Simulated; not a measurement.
## AlPd and its competing phases

The calculation used DFT PBE, scalar-relativistic, plane waves, PAW. All cells share a 420 eV cutoff and Γ-centred k meshes spaced at most about 0.3 Å⁻¹ (about 0.25 or finer for metals, 2π included). No spin polarisation.

The zero of energy is the elements' standard structures at the same level; no fitted shifts are applied.

These are static total energies at zero pressure.

The competitors are the elements and 9 reference phases of this chemical system (from databases or known types, among them Al21Pd8, Al2Pd, Al3Pd, Al3Pd2, Al3Pd5, AlPd, AlPd2, AlPd3), relaxed at the same level; other known phases may be missing.

The candidate was reached from: TaPd type (P4/nmm).

```
Al Pd
1.0
     3.34899    0.00000    0.00000
     0.00000    3.34899    0.00000
     0.00000    0.00000    5.42940
Al Pd
2 2
Direct
  0.00000 0.50000 0.84633
  0.50000 0.00000 0.15367
  0.00000 0.50000 0.33536
  0.50000 0.00000 0.66465
```

**Question.** Where does it stand against these competitors?

**Answer.** Not the lowest form: another structure of the same formula lies lower. Its formation energy is -0.736 eV/atom. The lowest competing phase at this composition is this:

```csv
phase,space group,source,share of atoms,ΔE_f (eV/atom)
AlPd,P2_13 (No. 198),Materials Project,1.0000,-0.901
```

The candidate lies 165 meV/atom above this phase. The candidate matches no cell in the subsets of the Crystallography Open Database and the Materials Project at hand. It is metastable at best. Whether it is a true minimum wasn't tested by phonons.
